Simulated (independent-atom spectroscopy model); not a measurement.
Electron backscattering and penetration of CrSiTe₃

Material: CrSiTe₃, density 5.242 g/cm³ (from a DFT-relaxed cell). Monte Carlo simulation with 6000 electron tracks, free-atom Dirac elastic cross sections and the Joy-Luo stopping power; no straggling, secondaries or channelling.

Beam tilt 45° from the normal.

```
beam (keV)  backscatter coefficient  mean exit energy / beam energy  depth holding 99 % of tracks (nm)  median deposition depth (nm)  radius holding 90 % of exits (nm)
         2                     0.46                            0.72                                 54                            13                                 30
        20                     0.48                            0.78                               1800                           480                               1000
        25                     0.49                            0.78                               2600                           700                               1400
```

Run: 1.1 s of CPU time on 1 thread of Intel(R) Xeon(R) Processor @ 2.60GHz (shared host), peak memory 0.87 GiB.
